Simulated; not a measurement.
Consider the following.

MgS (rock salt, Fm-3m), a = 5.2298 Å, b = 5.2298 Å, c = 5.2298 Å, α = 90.00°, β = 90.00°, γ = 90.00°; the cell used has 2 atoms.

This is the PBE-relaxed structure.

Problem. All from PBE (plane waves, PAW), unless another level is named. Estimate the Bader charges.

Solution. Mg +1.67, S -1.67 e.

Problem. And the electronic dielectric constant ε∞ (DFPT)?

Solution. 5.41.

Problem. And the static dielectric constant ε0 (ions relaxed, cell fixed)?

Solution. 16.4.

Problem. Predict the Born charges (a third of the trace).

Solution. Mg +2.35, S -2.35 e.

Symmetry was held in the PBE relaxation; phonons on a q-mesh show no instability. The volume moved by -28 % from the start of the relaxation, which was a tenorite-type cell.

Potentials: the later of the program's two PAW sets.
